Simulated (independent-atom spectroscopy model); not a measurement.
X-ray reflectivity of Si / Pd / SrTiO₃

Calculated: specular X-ray reflectivity by Parratt recursion with Névot-Croce roughness and Henke factors; no beam divergence or background; θ is the grazing angle of incidence, not 2θ. Photon energy 6930.3 eV; layers from the top.

| layer | density (g/cm³) | thickness (nm) | roughness of its top (nm) |
| --- | --- | --- | --- |
| Si | 2.03 | 12.4 | 0.11 |
| Pd | 11.29 | 39.3 | 0.22 |
| SrTiO₃ | 5.12 | substrate | 0.53 |

```
θ (°)  log₁₀ R
 0.07    -0.01
 0.09    -0.01
 0.11    -0.01
 0.13    -0.02
 0.15    -0.02
 0.17    -0.02
 0.19    -0.03
 0.21    -0.03
 0.23    -0.04
 0.25    -0.05
 0.27    -0.06
 0.29    -0.07
 0.31    -0.10
 0.33    -0.12
 0.35    -0.15
 0.37    -0.18
 0.39    -0.19
 0.41    -0.20
 0.43    -0.20
 0.45    -0.20
 0.47    -0.21
 0.49    -0.25
 0.51    -0.31
 0.53    -0.44
 0.55    -0.61
 0.57    -0.80
 0.59    -1.01
 0.61    -1.10
 0.63    -1.27
 0.65    -1.55
 0.67    -1.61
 0.69    -1.54
 0.71    -1.61
 0.73    -1.83
 0.75    -1.91
 0.77    -1.74
 0.79    -1.65
 0.81    -1.74
 0.83    -1.95
 0.85    -1.99
 0.87    -1.85
 0.89    -1.82
 0.91    -1.97
 0.93    -2.26
 0.95    -2.37
 0.97    -2.25
 0.99    -2.21
 1.01    -2.36
 1.03    -2.68
 1.05    -3.06
```

The reflectivity stays below one half from 0.51° on. Away from its ends the grid shows 4 minima deeper than 0.02 in log₁₀ R, and log₁₀ R is -3.1 at 1.05°.
